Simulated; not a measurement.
RaCu in the CsCl-type structure

The computed numbers are results of PBEsol, scalar-relativistic (no spin polarisation) in a plane-wave PAW code at 600 eV, Γ-centred 8×8×8 mesh, 0.05 eV Gaussian smearing; PAW files: the program's generated set soft_2.

```yaml
crystal:
  lattice:
    - [3.96405, 0.00000, 0.00000]
    - [0.00000, 3.96405, 0.00000]
    - [0.00000, 0.00000, 3.96405]
  atoms:
    - { symbol: Ra, position: [0.00000, 0.00000, 0.00000] }
    - { symbol: Cu, position: [0.50000, 0.50000, 0.50000] }
```

The cell came from substitution into a structure type; no database entry of this phase was matched, which doesn't show that none exists.

The cell above was scaled in volume, its shape and atoms being fixed by the lattice's symmetry. Energies are counted from the cell above.

The cell is relaxed to zero pressure at this level.

```csv
V (Å³/atom),ΔE (meV/atom),P from the stress (GPa)
29.899,3.07,0.93
30.522,0.69,0.42
31.145,0.00,-0.03
31.768,0.76,-0.43
32.391,2.91,-0.81
```

Q: Do the energies and the pressures agree? Compare −ΔE/ΔV between neighbouring points (1 meV/Å³ = 0.1602 GPa) with the mean of their pressures.

A: 
| interval (Å³/atom) | −ΔE/ΔV (GPa) | mean P (GPa) |
| --- | --- | --- |
| 29.90 to 30.52 | 0.6 | 0.7 |
| 30.52 to 31.14 | 0.2 | 0.2 |
| 31.14 to 31.77 | -0.2 | -0.2 |
| 31.77 to 32.39 | -0.6 | -0.6 |
They differ by 0.06 GPa at most.

Q: What do the two routes give for V0, B0 and B0′?

A: A third-order Birch–Murnaghan fit of the energies: V0 = 31.12 Å³/atom, B0 = 19.3 GPa, B0′ = 4.0. A polynomial of P in ln V, with B = −dP/d ln V at P = 0: V0 = 31.11 Å³/atom, B0 = 21 GPa, B0′ = 4.3.

B0·V0 = 19.3 GPa × 31.12 Å³ = 3.74 eV/atom sets the scale: near the minimum ΔE ≈ ½ B0 V0 x², with x = V/V0 − 1, and a pressure of 0.19 GPa squeezes the volume by about 1 %. At the ends of the curve: x = −3.9 % predicts 2.9 meV/atom and the run gives 3.1; x = +4.1 % predicts 3.1 meV/atom and the run gives 2.9. The curve is steeper than the parabola on the compressed side and flatter on the expanded side: the bulk modulus rises with pressure.

For elements this heavy, spin–orbit coupling would shift levels and gaps; it isn't included here. The run is a metal.

Run times: 5 of the runs behind this (PBEsol single point; inputs of 2 atoms) needed 5.2 to 16 s of wall time each (median 5.6 s), on 4 threads (processor not recorded). Launch command: `dft run input.yaml --threads 4 --pin off --max-ram 4096MiB --backend cpu --events-out ev --progress --plain --runs-dir out`. The program was a development build.
